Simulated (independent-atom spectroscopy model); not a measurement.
## X-ray reflectivity of Ag / ZrO₂ / Be / GaN

Simulated: specular X-ray reflectivity by Parratt recursion with Névot-Croce roughness and Henke factors; no beam divergence or background; θ is the grazing angle of incidence, not 2θ. Photon energy 17479.3 eV; layers from the top.

| layer | density (g/cm³) | thickness (nm) | roughness of its top (nm) |
| --- | --- | --- | --- |
| Ag | 9.38 | 2.97 | 0.56 |
| ZrO₂ | 5.33 | 3.83 | 0.22 |
| Be | 1.64 | 3.97 | 0.11 |
| GaN | 6.15 | substrate | 0.22 |

(θ (°), log₁₀ R): (0.090, -0.01), (0.130, -0.04), (0.170, -0.45), (0.210, -0.59), (0.250, -1.01), (0.290, -1.89), (0.330, -2.42), (0.370, -1.94), (0.410, -1.97), (0.450, -2.29), (0.490, -2.81), (0.530, -3.12), (0.570, -3.12), (0.610, -3.36), (0.650, -3.89), (0.690, -3.88), (0.730, -3.62), (0.770, -3.68), (0.810, -4.11), (0.850, -4.84), (0.890, -4.32), (0.930, -4.08), (0.970, -4.17), (1.010, -4.52), (1.050, -4.78), (1.090, -4.55), (1.130, -4.42), (1.170, -4.47), (1.210, -4.69), (1.250, -4.98), (1.290, -5.19), (1.330, -5.24), (1.370, -5.22), (1.410, -5.22), (1.450, -5.29), (1.490, -5.49), (1.530, -5.86), (1.570, -5.95), (1.610, -5.60), (1.650, -5.37), (1.690, -5.32), (1.730, -5.42), (1.770, -5.63), (1.810, -5.93), (1.850, -6.12), (1.890, -6.08), (1.930, -6.04), (1.970, -6.11), (2.010, -6.31), (2.050, -6.55)

The reflectivity stays below one half from 0.17° on. Away from its ends the grid shows 7 minima deeper than 0.02 in log₁₀ R, and log₁₀ R is -6.6 at 2.05°.
